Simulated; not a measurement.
Here is the system:

Sn3Ge:
```yaml
crystal:
  lattice:
    - [4.47242, 0.00000, 0.00000]
    - [0.00000, 4.47242, 0.00000]
    - [0.00000, 0.00000, 6.34671]
  atoms:
    - { symbol: Ge, position: [0.00000, 0.00000, 0.00000] }
    - { symbol: Sn, position: [0.50000, 0.00000, 0.23377] }
    - { symbol: Sn, position: [0.50000, 0.50000, 0.50000] }
    - { symbol: Sn, position: [0.00000, 0.50000, 0.76623] }
```

This is the PBEsol-relaxed structure.

Task: All from plane-wave PAW PBEsol, unless another level is named. Predict the highest zone-centre frequency.

Result: 209 cm⁻¹.

Task: Next, the bulk modulus (Birch–Murnaghan fit)?

Result: 46.3 GPa.

Space group P-4m2. The start of the workflow was typed in or built on a structure type; neither database checked (COD, Materials Project) lists it. Whether it is the stable phase at ambient conditions was not checked. The PBEsol relaxation kept the symmetry of its start; of distortions, only those at the zone centre were tested. As this level gives no gap, phonon frequencies hold no LO–TO term and depend on the k-mesh and smearing (Fermi–Dirac, 0.1 eV here). Spin–orbit coupling is left out wherever it is not named.

Potentials: the earlier of the program's two PAW sets. The files were generated under PBE; for other functionals the program regenerates the frozen cores, and for LDA and PBEsol the local potential too.
